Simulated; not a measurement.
### Question
Each is relaxed and computed with DFT-PBE with PAW potentials. Which is the only metal?
(A) Mg2Ge, Pn-3m (Mg on 4c, Ge on 2a)
(B) Mg2Si, Pn-3m (Mg on 4c, Si on 2a)
(C) MgTe, zinc blende
(D) KMgF3, cubic perovskite

### Answer
A, Mg2Ge, Pn-3m (Mg on 4c, Ge on 2a). Mg2Ge: metal in PBE (which underestimates gaps, so a small true gap isn't ruled out); Mg2Si: gap 0.31 eV (direct); MgTe: gap 2.33 eV (direct); KMgF3: gap 6.96 eV (indirect). Constructed cells (a structure type filled with these elements, in neither database checked): Mg2Ge, Pn-3m (Mg on 4c, Ge on 2a); Mg2Si, Pn-3m (Mg on 4c, Si on 2a). Not the usual ambient phase: MgTe, zinc blende; Mg2Ge, Pn-3m (Mg on 4c, Ge on 2a); Mg2Si, Pn-3m (Mg on 4c, Si on 2a). All cells were relaxed under the symmetry of their starts (and spin orders); stability against distortions was not tested throughout. Scalar-relativistic: spin–orbit coupling is off unless named, which matters more the heavier the elements.

Potentials: the later of the program's two PAW sets.
